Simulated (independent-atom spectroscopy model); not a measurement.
# Photoelectron survey of EuGa₃Cu

Material: EuGa₃Cu, density 7.274 g/cm³ (from a cell in the Crystallography Open Database). Simulated survey. Each area is atoms × Dirac-Hartree-Slater cross section × dipole angular factor (unpolarised light) × TPP-2M mean free path, with flat transmission and tabulated elemental binding energies, so there are no chemical shifts. The TPP-2M gap parameter is set to 0, which shortens the paths if the solid is an insulator. Listed are full shells bound by more than 14 eV, with kinetic energy above 150 eV and area above 1 % of the strongest (a doublet is listed only if both partners pass the cuts on binding and kinetic energy, and then whole if its stronger partner passes 1 %); Auger lines and the 2s levels of N, O and F are left out, and shallow levels are bands in real solids.

Conditions: photon energy 1253.6 eV, 54.7° between source and analyser.

| binding energy (eV) | assignment | relative intensity |
| --- | --- | --- |
| 18.7 | Ga 3d | 57.9 |
| 22.0 | Eu 5p | 10.2 |
| 32.0 | Eu 5s | 3.5 |
| 75.1 | Cu 3p3/2 | 23.8 |
| 77.3 | Cu 3p1/2 | 12.3 |
| 100.0 | Ga 3p3/2 | 89.2 |
| 103.5 | Ga 3p1/2 | 46.1 |
| 122.5 | Cu 3s | 12.4 |
| 127.7 | Eu 4d5/2 | 76.8 |
| 133.0 | Eu 4d3/2 | 52.8 |
| 159.5 | Ga 3s | 42.6 |
| 257.0 | Eu 4p3/2 | 41.8 |
| 284.0 | Eu 4p1/2 | 18.6 |
| 360.0 | Eu 4s | 15.1 |
| 932.7 | Cu 2p3/2 | 100.0 |
| 952.3 | Cu 2p1/2 | 49.4 |
| 1096.7 | Cu 2s | 19.2 |
